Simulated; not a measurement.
CaGaN:
```cif
data_Ca2Ga2N2
_chemical_formula_sum 'Ca2 Ga2 N2'
_space_group_name_H-M_alt 'P4/nmm :1'
_space_group_IT_number 129
_space_group_name_Hall 'P 4ab 2ab -1ab'
_cell_length_a 3.59031
_cell_length_b 3.59031
_cell_length_c 7.56350
_cell_angle_alpha 90.000
_cell_angle_beta 90.000
_cell_angle_gamma 90.000
loop_
_space_group_symop_operation_xyz
  'x, y, z'
  '-y+1/2, x+1/2, z'
  '-x, -y, z'
  'y+1/2, -x+1/2, z'
  'x+1/2, -y+1/2, -z'
  '-y, -x, -z'
  '-x+1/2, y+1/2, -z'
  'y, x, -z'
  '-x+1/2, -y+1/2, -z'
  'y, -x, -z'
  'x+1/2, y+1/2, -z'
  '-y, x, -z'
  '-x, y, z'
  'y+1/2, x+1/2, z'
  'x, -y, z'
  '-y+1/2, -x+1/2, z'
loop_
_atom_site_label
_atom_site_type_symbol
_atom_site_symmetry_multiplicity
_atom_site_Wyckoff_symbol
_atom_site_fract_x
_atom_site_fract_y
_atom_site_fract_z
_atom_site_occupancy
Ca1 Ca 2 c 0.00000 0.50000 0.35150 1
Ga1 Ga 2 c 0.50000 0.00000 0.08327 1
N1 N 2 c 0.50000 0.00000 0.32950 1
```

Relaxed at zero pressure with plane-wave PAW PBE.

The volume is raised by 6 % and shape and atoms relax at that volume. What pressure results, and how do the axes share the change?

-3.7 GPa; a 2.3 %, b 2.3 %, c 1.2 %; the energy rises by 12 meV/atom.

Give the new structure.


Space group P4/nmm, origin choice 1 (No. 129); a = b = 3.674 Å, c = 7.655 Å, α = β = γ = 90.00°

```csv
atom,site,symmetry,x,y,z
Ca,2c,4mm,0.0000,0.5000,0.3526
Ga,2c,4mm,0.5000,0.0000,0.0856
N,2c,4mm,0.5000,0.0000,0.3301
```

The phase is kept; no other phase was compared at this pressure.

The workflow started from a Materials Project entry (that database holds measured and hypothetical structures alike); the Crystallography Open Database files this formula in space group No. 129, but the cells were not matched. Whether it is the stable phase at ambient conditions was not checked. Symmetry was held in the PBE relaxation; of distortions, only those at the zone centre were tested.

Potentials: the later of the program's two PAW sets.
